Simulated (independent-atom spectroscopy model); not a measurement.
## X-ray reflectivity of Ti / MgO

Simulated: specular X-ray reflectivity by Parratt recursion with Névot-Croce roughness and Henke factors; no beam divergence or background; θ is the grazing angle of incidence, not 2θ. Photon energy 6930.3 eV; layers from the top.

```csv
layer,density (g/cm³),thickness (nm),roughness of its top (nm)
Ti,3.97,20.6,0.39
MgO,3.58,substrate,0.82
```

```
θ (°)  log₁₀ R
  0.1    -0.03
 0.15    -0.05
  0.2    -0.08
 0.25    -0.12
  0.3    -0.23
 0.35    -0.70
  0.4    -1.19
 0.45    -1.59
  0.5    -1.74
 0.55    -1.93
  0.6    -2.20
 0.65    -2.41
  0.7    -2.48
 0.75    -2.58
  0.8    -2.76
 0.85    -2.95
  0.9    -3.03
 0.95    -3.08
    1    -3.17
 1.05    -3.33
  1.1    -3.46
 1.15    -3.51
  1.2    -3.55
 1.25    -3.65
  1.3    -3.79
 1.35    -3.88
  1.4    -3.92
 1.45    -3.96
  1.5    -4.06
 1.55    -4.17
  1.6    -4.24
 1.65    -4.28
  1.7    -4.33
 1.75    -4.42
  1.8    -4.51
 1.85    -4.58
  1.9    -4.62
 1.95    -4.67
    2    -4.75
 2.05    -4.83
  2.1    -4.89
 2.15    -4.94
  2.2    -4.99
 2.25    -5.07
  2.3    -5.14
 2.35    -5.20
  2.4    -5.25
 2.45    -5.30
  2.5    -5.37
 2.55    -5.44
  2.6    -5.49
 2.65    -5.55
  2.7    -5.60
 2.75    -5.67
  2.8    -5.73
 2.85    -5.79
  2.9    -5.84
 2.95    -5.90
    3    -5.96
 3.05    -6.02
```

The reflectivity stays below one half from 0.35° on. Away from its ends the grid shows no minima deeper than 0.02 in log₁₀ R, and log₁₀ R is -6.0 at 3.05°.
